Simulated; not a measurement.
An input:

Input:
```yaml
crystal:
  lattice:
    - [5.9016356761, 0.0, 0.0]
    - [-2.950817838, 5.1109664194, 0.0]
    - [0.0, 0.0, 4.7707233359]
  atoms:
    - { symbol: Ti, position: [0.1654502164, 0.3309004329, 0.25] }
    - { symbol: Ti, position: [0.8345497836, 0.6690995671, 0.75] }
    - { symbol: Ti, position: [0.8345497836, 0.1654502164, 0.75] }
    - { symbol: Ti, position: [0.1654502164, 0.8345497836, 0.25] }
    - { symbol: Ti, position: [0.6690995671, 0.8345497836, 0.25] }
    - { symbol: Ti, position: [0.3309004329, 0.1654502164, 0.75] }
    - { symbol: In, position: [0.3333333333, 0.6666666667, 0.75] }
    - { symbol: In, position: [0.6666666667, 0.3333333333, 0.25] }
kpoints:
  mp_grid: { grid: [8, 8, 9] }
hamiltonian:
  xc: r2scan
  pseudopotentials: { paw: { folder: ./paw }, kind: paw }
scf:
  occupations: { method: gaussian, width: 0.1 }
relax:
  f_tol: 0.01
  max_steps: 60
  cell: { stress_tol: 0.015 }
output: { eigenvalues: true }
```

Q: How many symmetry operations and irreducible k-points will the run report?

A: 24 operations, 50 of 576 k-points.

Q: With a cutoff of 500 eV, how many plane waves at Γ?

A: 3689.

It took about 3 core-minutes (a rough figure) on shared server cores.

Space group P6_3/mmc. The first step of the workflow began from a Materials Project structure, measured or hypothetical; the Crystallography Open Database copy checked does not list it. With Ti and In taken as one species the atoms lie close to a plain hcp lattice, which has the same space group but a smaller repeat cell, so it may be an ordered model of a mixed-site phase. Whether it is the stable phase at ambient conditions was not checked. Symmetry was held in the r²SCAN relaxation; its stability against distortions is not shown here. No spin polarisation was allowed.

Potentials: the earlier of the program's two PAW sets. The files were generated under PBE; for other functionals the program regenerates the frozen cores, and for LDA and PBEsol the local potential too.

The program is a plane-wave DFT code.
